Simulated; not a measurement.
## Relaxing SrSi2Ag2

All numbers below come from DFT r2SCAN, scalar-relativistic, plane waves, PAW. Settings: 500 eV cutoff, 8×8×4 k-mesh, Gaussian smearing of 0.10 eV, no spin polarisation.

What was changed: biaxial strain in the a-b plane, c and atoms relaxed: +4.0 %.

Command:

```bash
dft run input.yaml --threads 1 --pin off --max-ram 2560MiB --backend cpu --events-out ev --progress --plain --runs-dir out
```

Input:

```yaml
crystal:
  lattice:
    - [4.5616034172, 0.0, 0.0]
    - [0.0, 4.5616034172, 0.0]
    - [0.0, 0.0, 10.248038041]
  atoms:
    - { symbol: Sr, position: [0.0, 0.0, 0.0] }
    - { symbol: Sr, position: [0.5, 0.5, 0.5] }
    - { symbol: Si, position: [0.0, 0.0, 0.3869728448] }
    - { symbol: Si, position: [0.5, 0.5, 0.1130271552] }
    - { symbol: Si, position: [0.5, 0.5, 0.8869728448] }
    - { symbol: Si, position: [0.0, 0.0, 0.6130271552] }
    - { symbol: Ag, position: [0.0, 0.5, 0.25] }
    - { symbol: Ag, position: [0.5, 0.0, 0.25] }
    - { symbol: Ag, position: [0.5, 0.0, 0.75] }
    - { symbol: Ag, position: [0.0, 0.5, 0.75] }
basis:
  ecutwfc: 500
kpoints:
  mp_grid: { grid: [8, 8, 4] }
hamiltonian:
  xc: r2scan
scf:
  occupations: { method: gaussian, width: 0.1 }
output:
  forces: true
  stress: true
  eigenvalues: true
relax:
  adjacent_minimum: "off"
  f_tol: 0.008
  max_steps: 40
  cell: { stress_tol: 0.015, fix: [a, b, gamma] }
```

F is the free energy. Steps run on the plane waves of an earlier cell, but the last one, and at times one on the way, on a freshly chosen basis, so a repeated geometry can differ a little in energy. The held parts of the cell keep their stress, so P needn't end at zero.

Steps:

```csv
step,F − F(1) (eV),largest force component (eV/Å),V (Å³/atom),P (GPa)
1,0.0000,0.198,21.324,-3.28
2,-0.0108,0.064,21.127,-2.69
3,-0.0113,0.006,21.137,-2.75
4,-0.0113,0.000,21.141,-2.76
5,-0.0109,0.000,21.141,-2.77
```

Relaxed structure:

```cif
data_structure
_symmetry_space_group_name_H-M 'P 1'
_symmetry_Int_Tables_number 1
_cell_length_a 4.5616
_cell_length_b 4.5616
_cell_length_c 10.1600
_cell_angle_alpha 90.000
_cell_angle_beta 90.000
_cell_angle_gamma 90.000
_cell_volume 211.41
loop_
_atom_site_label
_atom_site_type_symbol
_atom_site_fract_x
_atom_site_fract_y
_atom_site_fract_z
_atom_site_occupancy
Sr1 Sr 0.00000 0.00000 0.00000 1
Sr2 Sr 0.50000 0.50000 0.50000 1
Si1 Si 0.00000 0.00000 0.38525 1
Si2 Si 0.50000 0.50000 0.11475 1
Si3 Si 0.50000 0.50000 0.88525 1
Si4 Si 0.00000 0.00000 0.61475 1
Ag1 Ag 0.00000 0.50000 0.25000 1
Ag2 Ag 0.50000 0.00000 0.25000 1
Ag3 Ag 0.50000 0.00000 0.75000 1
Ag4 Ag 0.00000 0.50000 0.75000 1
```

It takes space group I4/mmm (No. 139, tetragonal). Conventional cell: a = 4.562 Å, b = 4.562 Å, c = 10.160 Å, α = 90.00°, β = 90.00°, γ = 90.00°. Sr (site symmetry 4/mmm) is surrounded by 8 Ag at 3.41 Å and 10 Si at 3.43 to 3.91 Å. Si (site symmetry 4mm) is surrounded by 1 Si at 2.33 Å and 4 Ag at 2.66 Å. Ag (site symmetry -4m2) is surrounded by 4 Si at 2.66 Å.

The run converged. Time: 7 min on 1 thread of Arm Neoverse V1, on a shared host, peak memory 1.2 GiB.